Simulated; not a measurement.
A starting guess for Si$_{2}$W:

```
CELL_PARAMETERS angstrom
      0.00000     3.05713     3.05713
      3.05713     0.00000     3.05713
      3.05713     3.05713     0.00000
ATOMIC_POSITIONS crystal
  W  0.00000 0.00000 0.00000
  Si 0.25000 0.25000 0.25000
  Si 0.75000 0.75000 0.75000
```

**Question.** What pressure does the unnamed program at the PBE level (PAW) find here?

**Answer.** -12.7 GPa.

**Question.** Cell and atoms are relaxed under the start's symmetry. What changes?

**Answer.** The volume shrinks by 11.0 % and the energy changes by -89 meV/atom; space group Fm-3m. Structure at the end of this first relaxation, on a coarse k-mesh:
```
CELL_PARAMETERS angstrom
      0.00000     2.94064     2.94064
      2.94064     0.00000     2.94064
      2.94064     2.94064     0.00000
ATOMIC_POSITIONS crystal
  W  0.00000 0.00000 0.00000
  Si 0.25000 0.25000 0.25000
  Si 0.75000 0.75000 0.75000
```

The cell is a constructed one: a structure type filled with these elements; neither database checked (COD, Materials Project) lists it. It is not the phase usual at ambient conditions (space group No. 139). The PBE relaxation kept the symmetry of its start; its stability against distortions is not shown here. No spin polarisation was allowed. Spin–orbit coupling is left out wherever it is not named.

Potentials: the later of the program's two PAW sets.
